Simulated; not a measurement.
Nb₂AlB₂:
```cif
data_Al2B4Nb4
_chemical_formula_sum 'Al2 Nb4 B4'
_space_group_name_H-M_alt 'Cmmm'
_space_group_IT_number 65
_space_group_name_Hall '-C 2 2'
_cell_length_a 3.15051
_cell_length_b 11.67186
_cell_length_c 3.31779
_cell_angle_alpha 90.000
_cell_angle_beta 90.000
_cell_angle_gamma 90.000
loop_
_space_group_symop_operation_xyz
  'x, y, z'
  '-x, -y, -z'
  '-x, -y, z'
  'x, y, -z'
  'x, -y, -z'
  '-x, y, z'
  '-x, y, -z'
  'x, -y, z'
  'x+1/2, y+1/2, z'
  '-x+1/2, -y+1/2, -z'
  '-x+1/2, -y+1/2, z'
  'x+1/2, y+1/2, -z'
  'x+1/2, -y+1/2, -z'
  '-x+1/2, y+1/2, z'
  '-x+1/2, y+1/2, -z'
  'x+1/2, -y+1/2, z'
loop_
_atom_site_label
_atom_site_type_symbol
_atom_site_symmetry_multiplicity
_atom_site_Wyckoff_symbol
_atom_site_fract_x
_atom_site_fract_y
_atom_site_fract_z
_atom_site_occupancy
Al1 Al 2 a 0.00000 0.00000 0.00000 1
Nb1 Nb 4 j 0.50000 0.14229 0.50000 1
B1 B 4 i 0.00000 0.21097 0.00000 1
```
(The calculation used a cell of 5 atoms; values per cell refer to that cell.)

This is the PBE-relaxed structure.

All from plane-wave PAW PBE, unless another level is named. Estimate the electronic character.

metallic (no gap).

Predict the formation energy from the elements (no fitted shifts).

-552 meV/atom.

What about the density of states at the Fermi level?

0.83 states/eV per atom (mean over ±0.08 eV).

The start of the workflow was typed in or built on a structure type; neither database checked (COD, Materials Project) lists it. Its standing as an ambient phase is unchecked. The cell was relaxed with PBE under the symmetry of its start; whether a distortion lowers the energy is not shown. No spin polarisation was allowed. The references are the lowest solids computed at this level, not always the standard phases. Scalar-relativistic: spin–orbit coupling is off unless named, which matters more the heavier the elements.

Potentials: the earlier of the program's two PAW sets.
